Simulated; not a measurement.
C in space group P4_12_12 (No. 92; C on 4a, C on 8b) at seven volumes, PBE in a plane-wave PAW code, shape and atoms relaxed at each. One row is withheld.

```
V (Å³/atom)  P (GPa)  gap on the k-mesh (eV)
-----------  -------  ----------------------
5.132          44.58                    5.10
5.302              ?                       ?
5.471          12.76                    5.04
5.640           0.00                    4.98
5.809         -11.03                    4.86
5.978         -20.54                    4.74
6.148         -28.74                    4.62
```

Fit the shown pressures and predict the withheld one.

P = (3/2)B₀(x^(7/2) − x^(5/2))[1 + (3/4)(B′ − 4)(x − 1)] with x = (V₀/V)^(2/3). Least squares on the six rows gives V₀ = 5.640 Å³/atom, B₀ = 394 GPa, B′ = 3.85. At V = 5.302, x = 1.0421 and P = 27.42 GPa. The run itself gave 27.51 GPa.

Do the same for the gap.

A parabola in y = ln(V/V₀) gives E_g = 4.97 + (-2.8)y + (-15)y² eV; at y = -0.0618 that is 5.09 eV. The run gave 5.07 eV.

The start of the workflow was typed in or built on a structure type; neither database checked (COD, Materials Project) lists it. It is not the phase usual at ambient conditions (space group No. 194, 227). The PBE relaxation kept the symmetry of its start; whether a distortion lowers the energy is not shown. The volume moved by 26 % from the start of the relaxation.

Potentials: the earlier of the program's two PAW sets.
